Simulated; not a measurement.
A starting guess for Ga2W:

```
CELL_PARAMETERS angstrom
      0.00000     4.15310     4.57120
      2.44870     0.00000     4.57120
      2.44870     4.15310     0.00000
ATOMIC_POSITIONS crystal
  Ga 0.07906 0.42094 0.07906
  Ga 0.42094 0.07906 0.42094
  Ga 0.17094 0.82906 0.17094
  Ga 0.82906 0.17094 0.82906
  W  0.75000 0.75000 0.75000
  W  0.50000 0.50000 0.50000
```

**Question.** What pressure and largest force component does the unnamed program at the PBEsol level (PAW) find here?

**Answer.** -6.5 GPa and 0.31 eV/Å.

**Question.** Cell and atoms are relaxed under the start's symmetry. What changes?

**Answer.** The volume shrinks by 3.7 % and the energy changes by -43 meV/atom; space group Fddd. Structure at the end of this first relaxation, on a 9×9×9 k-mesh:
```
CELL_PARAMETERS angstrom
      0.00000     4.14923     4.36070
      2.47497     0.00000     4.36070
      2.47497     4.14923     0.00000
ATOMIC_POSITIONS crystal
  Ga 0.08402 0.41598 0.08402
  Ga 0.41598 0.08402 0.41598
  Ga 0.16598 0.83402 0.16598
  Ga 0.83402 0.16598 0.83402
  W  0.75000 0.75000 0.75000
  W  0.50000 0.50000 0.50000
```

The start of the workflow was typed in or built on a structure type; neither database checked (COD, Materials Project) lists it. Whether it is the stable phase at ambient conditions was not checked. Symmetry was held in the PBEsol relaxation; whether a distortion lowers the energy is not shown. No spin polarisation was allowed. Spin–orbit coupling is left out wherever it is not named.

Potentials: the later of the program's two PAW sets.
